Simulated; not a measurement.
In DFT-LDA with PAW potentials, PdCl$_{2}$ in the orthorhombic phase (Pnnm; Pd on 2b, Cl on 4g) relaxes to a = 3.546 Å, b = 10.508 Å, c = 3.347 Å. Pd has 4 nearest neighbours from 2.28 Å (square planar); Cl has 2 nearest neighbours from 2.28 Å (bent). Against the elements it lies at -0.43 eV/atom, with no fitted shifts.

It is gapped at this level: 0.53 eV (indirect). The screened hybrid HSE06 puts the gap at 2.24 eV. Gap from LDA with spin–orbit coupling: 0.53 eV. Electrons at the band edge weigh 0.37, 0.76, 4.0 mₑ (principal values). The hole mass is 1.3, 1.9, 1.9 mₑ (principal values).

The bulk modulus is 18.4 GPa. Born charges are Pd +1.25, Cl -0.63 e. Bader charges are Pd +0.55, Cl -0.28 e.

The workflow started from a Materials Project entry (that database holds measured and hypothetical structures alike); the Crystallography Open Database files this formula in space group No. 58, but the cells were not matched. Whether it is the stable phase at ambient conditions was not checked. The cell was relaxed with LDA under the symmetry of its start; its stability against distortions is not shown here. The run is not spin-polarised. A crystal of weakly bound chains computed without a dispersion correction: the cell and the soft elastic constants depend strongly on that. The references are the lowest solids computed at this level, not always the standard phases (solids in place of the gases). Spin–orbit coupling is left out wherever it is not named.

Potentials: the later of the program's two PAW sets.
